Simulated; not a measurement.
Given:

HfO$_{2}$:
```
HfO2
1.0
    5.04570     0.00000     0.00000
    0.00000     9.98148     0.00000
    0.00000     0.00000     5.21790
Hf O
8 16
Cartesian
  3.80554   1.15084   2.42267
  1.24015   8.83064   2.79522
  3.76300   8.83064   5.03162
  1.28270   1.15084   0.18628
  1.28270   3.83990   2.79522
  3.76300   6.14158   2.42267
  1.24015   6.14158   0.18628
  3.80554   3.83990   5.03162
  5.03294   4.75895   1.36496
  0.01275   5.22253   3.85294
  2.53560   5.22253   3.97390
  2.51010   4.75895   1.24399
  2.51010   0.23179   3.85294
  2.53560   9.74969   1.36496
  0.01275   9.74969   1.24399
  5.03294   0.23179   3.97390
  3.16743   2.89802   3.26099
  1.87827   7.08346   1.95690
  4.40112   7.08346   0.65204
  0.64458   2.89802   4.56585
  0.64458   2.09272   1.95690
  4.40112   7.88876   3.26099
  1.87827   7.88876   4.56585
  3.16743   2.09272   0.65204
```

This is the PBEsol-relaxed structure. x, y and z are the axes in which the lattice vectors are written.

Q: All from the unnamed program at the PBEsol level (PAW), unless another level is named. Give the Hill bulk and shear moduli.

A: 233 and 117 GPa.

Q: What about the elastic constants (relaxed ions, GPa)?

A: C11 = 387, C22 = 373, C33 = 451, C12 = 134, C13 = 140, C23 = 172, C44 = 135, C55 = 104, C66 = 99.6.

Space group Pbca. The first step of the workflow began from a Materials Project structure, measured or hypothetical; the Crystallography Open Database files this formula in space group No. 61, but the cells were not matched. It is not the phase usual at ambient conditions (space group No. 14, 29). The PBEsol relaxation kept the symmetry of its start; whether a distortion lowers the energy is not shown. No spin polarisation was allowed. Spin–orbit coupling is left out wherever it is not named.

Potentials: the later of the program's two PAW sets.
